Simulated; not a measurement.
A starting guess for Pr:

```xyz
4
Lattice="3.6723 0.0000 0.0000 -1.8362 3.1803 0.0000 0.0000 0.0000 11.8158" Properties=species:S:1:pos:R:3 pbc="T T T"
Pr     0.0000     0.0000     0.0000
Pr     0.0000     0.0000     5.9079
Pr     0.0000     2.1202     2.9539
Pr     1.8362     1.0601     8.8618
```
Starting moments (μB, in the order of the atoms Pr Pr Pr Pr): 2.0 2.0 2.0 2.0.

Problem. What pressure does plane-wave PAW PBEsol find here?

Solution. -4.4 GPa.

Problem. Cell and atoms are relaxed under the start's symmetry. What changes?

Solution. The volume shrinks by 31.2 % and the energy changes by -227 meV/atom; space group P6_3/mmc. Structure at the end of this first relaxation, on a coarse k-mesh:
```xyz
4
Lattice="3.2202 0.0000 0.0000 -1.6101 2.7888 0.0000 0.0000 0.0000 10.5670" Properties=species:S:1:pos:R:3 pbc="T T T"
Pr     0.0000     0.0000     0.0000
Pr     0.0000     0.0000     5.2835
Pr     0.0000     1.8592     2.6418
Pr     1.6101     0.9296     7.9253
```

Symmetry was held in the PBEsol relaxation. The runs shown start from the moments given; the last run of the workflow is ferromagnetic, chosen from 3 collinear starts compared on coarse meshes (ties went to the first, and starts can fall back to one state), not a proven ground state. The 4f shell is in the valence, and the state reached may lie above the lowest one. No Hubbard U is applied, so PBEsol lets the 4f electrons take part in bonding and the cell collapses. In real Pr at ambient pressure they are localised and the volume is much larger, so the relaxed cell shows a failure of the method. Scalar-relativistic: spin–orbit coupling is off unless named, which matters more the heavier the elements.

Potentials: the later of the program's two PAW sets.
